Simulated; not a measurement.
ScMo3C:
```
CELL_PARAMETERS angstrom
      4.21706     0.00000     0.00000
      0.00000     4.21706     0.00000
      0.00000     0.00000     4.21706
ATOMIC_POSITIONS crystal
  Sc 0.00000 0.00000 0.00000
  Mo 0.00000 0.50000 0.50000
  Mo 0.50000 0.00000 0.50000
  Mo 0.50000 0.50000 0.00000
  C  0.50000 0.50000 0.50000
```

Relaxed with r²SCAN. Special points in fractions of this cell's reciprocal vectors: Γ (0.000, 0.000, 0.000); X (0.000, 0.500, 0.000); M (0.500, 0.500, 0.000); R (0.500, 0.500, 0.500).

Task: List the band energies nearest the Fermi level at these points for DFT-r²SCAN with PAW potentials.

Result: In eV from the Fermi level; about four levels below and three above (degenerate sets whole), none deeper than 8.9 eV; points with the same levels are listed once.

```json
[
 {"k": "Γ", "below": "-1.87 -1.87 -1.87 -0.20 -0.20 -0.20", "above": "1.26 1.26 3.12"},
 {"k": "X", "below": "-2.05 -2.05 -1.42 -0.24", "above": "0.77 0.77 0.85"},
 {"k": "M", "below": "-1.44 -1.44 -1.14 -0.97 -0.97", "above": "0.06 0.30 1.20"},
 {"k": "R", "below": "-1.97 -1.97 -1.97 -1.00 -1.00 -1.00", "above": "0.43 0.43 0.79 0.79 0.79"}
]
```

Space group Pm-3m (anti-perovskite). The start of the workflow was typed in or built on a structure type; neither database checked (COD, Materials Project) lists it. Whether it is the stable phase at ambient conditions was not checked. The r²SCAN relaxation kept the symmetry of its start; whether a distortion lowers the energy is not shown. The run is not spin-polarised. Scalar-relativistic: spin–orbit coupling is off unless named, which matters more the heavier the elements.

Potentials: the earlier of the program's two PAW sets. The files were generated under PBE; for other functionals the program regenerates the frozen cores, and for LDA and PBEsol the local potential too.
